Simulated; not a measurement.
Method: PBE, scalar-relativistic; no spin polarisation; PAW, 420 eV, Γ-centred 12×12×12 mesh, 0.05 eV Gaussian smearing. The datasets are the program's generated set soft_2.

The calculation on XGe3, where X is one element, gave:

```yaml
Space_group: I4/mmm (No. 139)
Conventional_cell: a = 4.245 Å, b = 4.245 Å, c = 9.748 Å, α = 90.00°, β = 90.00°, γ = 90.00°
Volume: 21.96 Å³/atom
Band_gap: zero (metallic)
Density_of_states_at_the_Fermi_level: 0.92 states/(eV·atom)
Bader_charges: X 1.45; Ge -0.59, -0.43 e
f_electrons_orthogonalised_atomic_orbitals: X 0.62
Formation_energy_from_the_elements_0_K_uncorrected: -0.33 eV/atom
Bulk_modulus_Birch–Murnaghan: 77 GPa
Pressure_derivative_B0′: 4.4
```

Sites: X on 2a, Ge on 2b, Ge on 4d.

**Question.** Which element is X?
A. Pa
B. Th
C. Ra
D. Ac

**Answer.** B. X is Th, so the compound is ThGe3.

The structure was built from a prototype; whether the compound forms in it isn't claimed.

These numbers lack spin–orbit coupling.

Wall-clock times with 4 atoms in the input, where recorded: PBE fixed-volume relaxation (7 runs), 42 to 55 s each; PBE single point, 74 s. They ran on 2 threads of Arm Neoverse V1. The times give a sense of scale, and aren't a controlled comparison. The hosts were shared, and the program was a development build.
